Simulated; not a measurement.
The relaxed structure here is a generated cell of Be: the first start was made by placing the elements on the sites of a structure type, and the end was not matched to a known phase here, so it may be hypothetical. Known forms of Be include space group No. 194.

One stationary structure of Be. Space group Ia-3 (No. 206), AFLOW prototype A_cI16_206_c (as in Si). Level of theory: PBE (plane waves to 420 eV, PAW, scalar-relativistic).

```xyz
8
Lattice="-2.8900 2.8900 2.8900 2.8900 -2.8900 2.8900 2.8900 2.8900 -2.8900" Properties=species:S:1:pos:R:3 pbc="T T T"
Be     0.7595     0.7595     0.7595
Be    -0.7595     2.1306     0.7595
Be     2.1306     0.7595    -0.7595
Be     0.7595    -0.7595     2.1306
Be     2.1306     2.1306     2.1306
Be     0.7595     3.6495    -0.7595
Be     3.6495    -0.7595     0.7595
Be    -0.7595     0.7595     3.6495
```

```json
{
  "volume_per_atom": "12.07 Å³",
  "density": "1.24 g/cm³",
  "band_gap": "zero (metallic)",
  "Density of states at the Fermi level": "about 0.42 states/eV/atom (0.05 eV Fermi–Dirac broadening, 11×11×11 k-mesh)",
  "shortest_distances": "Be–Be 2.05 Å",
  "k-mesh": "11×11×11"
}
```

Band energies at high-symmetry points (eV from the Fermi level; labels of this space group; no spin-orbit coupling), from −5 eV up to 1.2 eV:

```json
[
 {"point": "Γ", "energies": "-2.16 -2.16 -1.72 -1.72 -1.72 -1.60 -1.60 -1.60 -1.08 -1.08 -1.08 -0.37"},
 {"point": "H", "energies": "-5.00 -5.00 -5.00"},
 {"point": "N", "energies": "-3.66 -3.66 -2.87 -2.87 0.05 0.05 0.29 0.29"},
 {"point": "P", "energies": "0.54 0.54 0.54 0.54 0.79 0.79 0.79 0.79"}
]
```

No spin polarisation in the result.

The run could not lower the symmetry of its start; a shaken copy of this end point relaxes with PBE to P6₃/mmc (No. 194), 1.41 eV/atom lower.
